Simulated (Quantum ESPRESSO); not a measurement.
```xyz
3
Lattice="0.0000 2.7504 2.8337 2.7504 0.0000 2.8337 2.7504 2.7504 0.0000" Properties=species:S:1:pos:R:3 pbc="T T T"
Hg     0.0000     0.0000     0.0000
F      4.1256     4.1256     4.2506
F      1.3752     1.3752     1.4169
```
The cell was made here from a computed Materials Project entry: strained by +2 % along the cube axis and by -1 % across it, atoms relaxed (PBE without dispersion, pw.x of a modified build of Quantum ESPRESSO, symmetry kept). The parent is HgF2 in Fm-3m; whether this form has been observed was not checked. Stability against distortions was not tested.

A lattice sum over point charges, one formal value an element (Hg +2, F -1), with no Sternheimer factor, costs far less than a self-consistent run. Taken along the main axis of each site's self-consistent tensor, it gives:

```csv
site,"V along that axis, point charges (a.u.)"
Hg (atom 1),-0.003
"F (atoms 2, 3)",0.005
```

Problem. How do the values of PBE PAW (JTH datasets; density from pw.x of Quantum ESPRESSO, gradients reconstructed from it by a script) compare?

Solution. 
```csv
site,"Vzz, PAW (a.u.)",PAW over point charges
Hg,-0.142,–
F,0.083,16
```
  Cores are frozen. Against all-electron runs on small test molecules, this scheme's |Vzz| missed by −6 to +4 % (−29 % in KF) on F. Hg had no test against all-electron runs. Spin–orbit coupling is left out, a limit on Hg.
